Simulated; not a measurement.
BiIO:
```
CELL_PARAMETERS angstrom
      4.03186     0.00000     0.00000
      0.00000     4.03186     0.00000
      0.00000     0.00000    10.36048
ATOMIC_POSITIONS crystal
  Bi 0.50000 0.00000 0.11939
  Bi 0.00000 0.50000 0.88061
  O  0.50000 0.50000 0.00000
  O  0.00000 0.00000 0.00000
  I  0.50000 0.00000 0.69954
  I  0.00000 0.50000 0.30046
```

Relaxed with PBE in a plane-wave PAW code. Indices refer to the conventional cell of P4/nmm, a = b = 4.0319 Å, c = 10.3605 Å, α = β = γ = 90.00°.

Task: Simulate the powder diffraction pattern (Fe Kα, λ = 1.93735 Å; lines above 1 %) up to 2θ = 90°.

Result: Simulated powder pattern, Fe Kα, λ = 1.93735 Å (kinematic, ideal powder, no thermal factors, no anomalous dispersion; the 30 strongest lines at most, above 1 %, up to 2θ = 90°):

```tsv
2θ (°)	d (Å)	I/Imax (%)	hkl
10.73	10.360	79	(001)
21.55	5.180	5.2	(002)
35.45	3.182	100	(102)
39.73	2.851	47	(110)
41.27	2.749	7.7	(111)
43.35	2.623	41	(103)
43.92	2.590	4.1	(004)
45.64	2.498	6.8	(112)
52.78	2.179	3.5	(104)
55.74	2.072	7.2	(005)
57.44	2.016	21	(200)
58.62	1.979	5.3	(201)
60.70	1.917	9.9	(114)
62.08	1.879	1.3	(202)
63.42	1.843	3.6	(105)
69.34	1.703	32	(212)
70.61	1.676	18	(115)
74.61	1.598	18	(213)
75.02	1.591	4.1	(204)
75.22	1.587	1.3	(106)
81.76	1.480	1.6	(007)
81.78	1.480	2.1	(214)
84.20	1.445	10	(205)
85.62	1.425	7.3	(220)
86.62	1.412	2.0	(221)
88.40	1.389	7.5	(107)
```

The workflow started from an entry of the Crystallography Open Database (COD, 295 K). Whether it is the stable phase at ambient conditions was not checked. Symmetry was held in the PBE relaxation; whether a distortion lowers the energy is not shown. The volume lies over 15 % above that of the usual cell of this phase: another minimum, or an error of the functional. A crystal of weakly bound layers computed without a dispersion correction: the cell and the soft elastic constants depend strongly on that. Scalar-relativistic: spin–orbit coupling is off unless named, which matters more the heavier the elements.

Potentials: the later of the program's two PAW sets.
